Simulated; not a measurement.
What DFT gives for ThCl4

```
CELL_PARAMETERS angstrom
-4.24890 4.24890 3.74493
4.24890 -4.24890 3.74493
4.24890 4.24890 -3.74493
ATOMIC_POSITIONS crystal
Cl 0.19600 0.91600 0.28000
Cl 0.66600 0.88600 0.22000
Cl 0.63600 0.91600 0.72000
Cl 0.66600 0.44600 0.78000
Cl 0.55400 0.33400 0.22000
Cl 0.08400 0.80400 0.72000
Cl 0.11400 0.33400 0.78000
Cl 0.08400 0.36400 0.28000
Th 0.00000 0.00000 0.00000
Th 0.75000 0.25000 0.50000
```

Level: r2SCAN, no spin polarisation; 500 eV; 5×5×5 Γ-centred mesh; fermi-dirac occupations (width 0.1 eV); the program, fixed geometry.

(1) What does the stress say?

(2) Is there a gap, and of what kind?

(3) What is the formation energy?

(4) What is the character of the valence top and the conduction bottom?

(5) What do density and ELF say about some of the short contacts?

(6) How is the charge shared?

(7) Which atom feels the largest force, and which way?

Origin: a database entry at a rescaled volume. Caveats: no spin-orbit coupling, which can shift this gap by tenths of an eV; forces this large suggest misplaced atoms in the database entry; atoms or cell far from equilibrium.

Answers

(1) The pressure is 11.6 GPa (compression positive), so with the atoms held at these fractions the cell would first expand; the forces are large, so a full relaxation may end otherwise. The principal stresses 4.4, 15.2, 15.2 GPa differ, so its shape would change too.

(2) The gap is 5.22 eV, indirect (the least direct gap found is 5.23 eV). A semilocal functional usually gives too small a gap.

(3) -2.23 eV an atom against the elements' usual phases (free molecules for gases, crystals otherwise, with no correction for O₂ or N₂), so it is bound against them; other compounds may still compete. Relaxing would lower it.

(4) Within 0.7 eV of the edges, the states project mainly on Cl p (92 %) below the gap and on Th f (81 %) above it.

(5) Cl–Th at 2.46 Å: least valence density 0.67 e/Å³ and ELF 0.40 there. These are pseudo-fields; inside the PAW spheres they differ from the all-electron ones.

(6) Bader charges in e: Th +2.57, Cl -0.64. In the mean Th gives up most and Cl takes most.

(7) The largest is on Cl5 (and as large on other atoms): 3.19 eV/Å, components (0.00, -3.00, 1.09). It makes 175° with the line to a nearest neighbour, Th10 at 2.46 Å, pointing away from it.

The run behind this (10 atoms in its input) took 2.6 min of wall time on one thread (processor not recorded). The program was a development build.
